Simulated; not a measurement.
With the unnamed program at the r²SCAN level (PAW), ZnS in the NiAs type structure (P6_3/mmc) relaxes to a = 3.590 Å, c = 5.880 Å. Zn has 6 nearest neighbours from 2.54 Å (octahedral); S has 6 nearest neighbours from 2.54 Å (trigonal prismatic). Its formation energy from the elements is -0.64 eV/atom, with no fitted shifts.

The Kohn–Sham gap is 0.82 eV (indirect). The valence maximum lies on the Γ–M line, 37 % of the way from Γ and the conduction minimum at K (2 equivalent valleys). HSE06 on the same cell gives 1.48 eV. The electron mass is 0.21, 0.31, 0.31 mₑ (principal values). The hole mass is 0.21, 1.1, 3.6 mₑ (principal values).

An equation-of-state fit gives a bulk modulus of 97.5 GPa. The relaxed-ion elastic constants in GPa are C11 = 142, C12 = 87.7, C13 = 58.1, C33 = 188, C44 = 0.3. Bader charges are Zn +1.04, S -1.04 e.

The start of the workflow was typed in or built on a structure type; neither database checked (COD, Materials Project) lists it. It is not the phase usual at ambient conditions (space group No. 186, 216). Symmetry was held in the r²SCAN relaxation; its stability against distortions is not shown here. The references are the lowest solids computed at this level, not always the standard phases.

Potentials: the earlier of the program's two PAW sets. The files were generated under PBE; for other functionals the program regenerates the frozen cores, and for LDA and PBEsol the local potential too.
